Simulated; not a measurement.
A starting guess for SiS₂:

```xyz
6
Lattice="-2.1924 2.1924 5.5109 2.1924 -2.1924 5.5109 2.1924 2.1924 -5.5109" Properties=species:S:1:pos:R:3 pbc="T T T"
Si     0.0000     0.0000     5.5109
Si     2.1924     0.0000     2.7555
S      0.0000     0.0000     3.2173
S      2.1924     0.0000     0.4618
S      2.1924     0.0000     5.0491
S      0.0000     0.0000     7.8045
```

Problem. What pressure and largest force component does PBE in a plane-wave PAW code find here?

Solution. 7.3 GPa and 0.94 eV/Å.

Problem. Cell and atoms are relaxed under the start's symmetry. What changes?

Solution. The volume grows by 9.2 % and the energy changes by -109 meV/atom; space group I4_1/amd. Structure at the end of this first relaxation, on an 8×8×8 k-mesh:
```xyz
6
Lattice="-2.3752 2.3752 5.1272 2.3752 -2.3752 5.1272 2.3752 2.3752 -5.1272" Properties=species:S:1:pos:R:3 pbc="T T T"
Si     0.0000     0.0000     5.1272
Si     2.3752     0.0000     2.5636
S      0.0000     0.0000     2.9555
S      2.3752     0.0000     0.3919
S      2.3752     0.0000     4.7353
S      0.0000     0.0000     7.2989
```

A made-up cell: these elements were put on the sites of a structure type; neither database checked (COD, Materials Project) lists it. COD files the formula under space group No. 72, 122, so this cell is another polymorph or a model. Whether it is the stable phase at ambient conditions was not checked. Symmetry was held in the PBE relaxation; its stability against distortions is not shown here.

Potentials: the later of the program's two PAW sets.
